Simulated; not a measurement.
Input and command of a calculation (plane waves; scalar-relativistic PAW potentials unless the input names others):

```yaml
crystal:
  lattice:
    - [4.8062131164, 0.0, 0.0]
    - [0.0, 4.8062131164, 0.0]
    - [0.0, 0.0, 4.752349783]
  atoms:
    - { symbol: In, position: [0.0, 0.5, 0.5] }
    - { symbol: In, position: [0.5, 0.0, 0.5] }
    - { symbol: In, position: [0.5, 0.5, 0.0] }
    - { symbol: Se, position: [0.0, 0.0, 0.0] }
basis:
  ecutwfc: 420
kpoints:
  mp_grid: { grid: [0, 10, 10] }
hamiltonian:
  xc: pbe
scf:
  occupations: { method: gaussian, width: 0.1 }
  max_iter: 75
output:
  forces: true
  eigenvalues: true
  stress: true
```

```bash
dft run input.yaml --threads 1 --pin off --max-ram 2560MiB --backend cpu --events-out ev --progress --plain --runs-dir out
```

Question: What is wrong with this input?

Answer: The program refuses it, because of a mesh with a zero (kpoints.mp_grid.grid: [10, 10, 10] → [0, 10, 10]). With the sound run's settings it is accepted.

Abridged log:
```
Error: invalid value for `kpoints.mp_grid.grid`: each dimension must be in 1..=255
```